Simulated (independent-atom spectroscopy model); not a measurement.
**X-ray reflectivity of WSe₂ / WO₃ / Nb / SiO₂**

Calculated: specular X-ray reflectivity by Parratt recursion with Névot-Croce roughness and Henke factors; no beam divergence or background; θ is the grazing angle of incidence, not 2θ. Photon energy 8047.8 eV; layers from the top.

| layer | density (g/cm³) | thickness (nm) | roughness of its top (nm) |
| --- | --- | --- | --- |
| WSe₂ | 8.36 | 52 | 0.17 |
| WO₃ | 7.13 | 4.96 | 0.75 |
| Nb | 8.17 | 4.32 | 0.44 |
| SiO₂ | 2.2 | substrate | 0.94 |

```tsv
θ (°)	log₁₀ R
0.07	-0.01
0.09	-0.01
0.11	-0.02
0.13	-0.02
0.15	-0.02
0.17	-0.03
0.19	-0.03
0.21	-0.04
0.23	-0.04
0.25	-0.05
0.27	-0.05
0.29	-0.06
0.31	-0.08
0.33	-0.10
0.35	-0.14
0.37	-0.25
0.39	-0.54
0.41	-0.73
0.43	-1.02
0.45	-1.00
0.47	-1.41
0.49	-1.12
0.51	-1.75
0.53	-1.39
0.55	-1.42
0.57	-2.27
0.59	-1.51
0.61	-1.70
0.63	-2.50
0.65	-1.72
0.67	-1.88
0.69	-2.68
0.71	-1.97
0.73	-2.04
0.75	-2.72
0.77	-2.25
0.79	-2.20
0.81	-2.70
0.83	-2.51
0.85	-2.36
```

The reflectivity stays below one half from 0.39° on. Away from its ends the grid shows 8 minima deeper than 0.02 in log₁₀ R, and log₁₀ R is -2.4 at 0.85°. Above the critical angle this step would barely resolve the fastest fringes.
